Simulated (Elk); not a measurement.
Structure from Materials Project entry mp-1224967 (possibly hypothetical), not relaxed further.

A run on FeIr: DFT, AM05, all-electron APW+lo, Dirac cores, scalar-relativistic bands (Elk 11.2.3 with local patches). The input:

```
tasks
  0
  110
  115
  15

xctype
  30

rgkmax
  8.0

gmaxvr
  16.0

lmaxapw
  10

lmaxo
  7

lmaxi
  3

nrmtscf
  2.0

nempty
  8

epspot
  1e-06

epsengy
  1e-05

maxscl
  120

hmaxvr
  6.0

lradstp
  4

swidth
  0.001

reducebf
  0.5

spinpol
  .true.

tforce
  .true.

sppath
  './'

avec
  2.56705301459 1.48208874899 8.03091236875
  -2.56705301459 1.48208874899 8.03091236875
  0.00000000000 -2.96417749799 8.03091236875

atoms
  2
  'Fe.in'
  1
  0.000000000000 0.000000000000 0.000000000000   0.000 0.000 -0.500
  'Ir.in'
  1
  0.500000000000 0.500000000000 0.500000000000   0.000 0.000 -0.500

ngridk
  14 14 14
```

Sphere radii set in the species files: Ir 2.36, Fe 2.03 bohr.

Messages:

```
Error(init0): requested spin-polarised run with spin-unpolarised
 exchange-correlation functional
```

Task: Did this run give a result to trust?

Result: No result was made: Error(init0): requested spin-polarised run with spin-unpolarised exchange-correlation functional.

The Elk run behind this (2 atoms in its input) lasted 0.03 s of wall time on one thread (processor not recorded).
